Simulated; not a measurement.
**ZnO with Sn replacing Zn — ¹¹⁹Sn Mössbauer parameters**

Cell: a supercell of ZnO (wurtzite type, P6_3mc) built from a structure deposited in the COD, with the ions relaxed around the defect (PBE).

```cif
data_Zn15SnO16
_symmetry_space_group_name_H-M 'P3m1'
_symmetry_Int_Tables_number 156
_cell_length_a 6.4986
_cell_length_b 6.4986
_cell_length_c 10.4114
_cell_angle_alpha 90.000
_cell_angle_beta 90.000
_cell_angle_gamma 120.000
loop_
_atom_site_label
_atom_site_type_symbol
_atom_site_symmetry_multiplicity
_atom_site_Wyckoff_symbol
_atom_site_fract_x
_atom_site_fract_y
_atom_site_fract_z
Sn Sn 1 a 0.0000 0.0000 0.2645
Zn2 Zn 1 a 0.0000 0.0000 0.7392
Zn3 Zn 3 d 0.0016 0.5008 0.2481
Zn4 Zn 3 d 0.9936 0.4968 0.7501
Zn9 Zn 3 d 0.1668 0.8332 0.9873
Zn10 Zn 3 d 0.1723 0.8277 0.5077
Zn15 Zn 1 c 0.6667 0.3333 0.0027
Zn16 Zn 1 c 0.6667 0.3333 0.4947
O17 O 3 d 0.1727 0.8273 0.1782
O18 O 3 d 0.1705 0.8295 0.6967
O23 O 1 c 0.6667 0.3333 0.1927
O24 O 1 c 0.6667 0.3333 0.6843
O25 O 1 a 0.0000 0.0000 0.4858
O26 O 1 a 0.0000 0.0000 0.9328
O27 O 3 d 0.0029 0.5014 0.4381
O28 O 3 d 0.9943 0.4971 0.9390
```

One atom of each set is listed.

Level of theory: DFT, PBE, plane waves and PAW, scalar-relativistic, 420 eV cutoff, Γ-centred 3×3×2 k-points, Fermi–Dirac smearing 0.01 eV.

Isomer shifts (against SnO₂) follow from the electron density at the nucleus, δ = α(ρ − ρ₀), with α = 0.099 mm s⁻¹ a₀³ and ρ₀ = 183191.44 a₀⁻³ from a line fitted to 8 measured compounds at this level of theory (rms miss 0.12 mm/s). ΔE_Q = ½eQV_zz(1 + η²/3)^½ with Q = -0.132 b for the 23.9 keV state.

Task: Where do the absorption lines lie?

Result: Sn (1 atom a cell): δ = 2.89, |ΔE_Q| = 0.16 mm/s, a doublet too narrow to resolve, seen as one line at 2.89 mm/s.

The defect repeats with the cell of 32 atoms, so it feels its images: sites between two images don't show the values beside a lone defect, and zeros or small values of η there can come from the images' arrangement. The relaxation keeps the site symmetry 3m of the start, so the impurity can move only along its axis; a start off the site could end lower. Without spin–orbit coupling (the program notes it for Sn) the gradients can shift by some per cent, and by up to a factor of two, as the program warns. The cell keeps the host's lattice, where the PBE pressure is 9 GPa.

The relaxation (8 steps) took 6.7 min of wall time (6.7 min of CPU time) and 1 GiB at its peak, on 1 thread of Arm Neoverse V2 (aarch64; 8 cores open to the job, memory cap 3.0 GiB, no GPU), a shared host with a load of 0.3 a core.
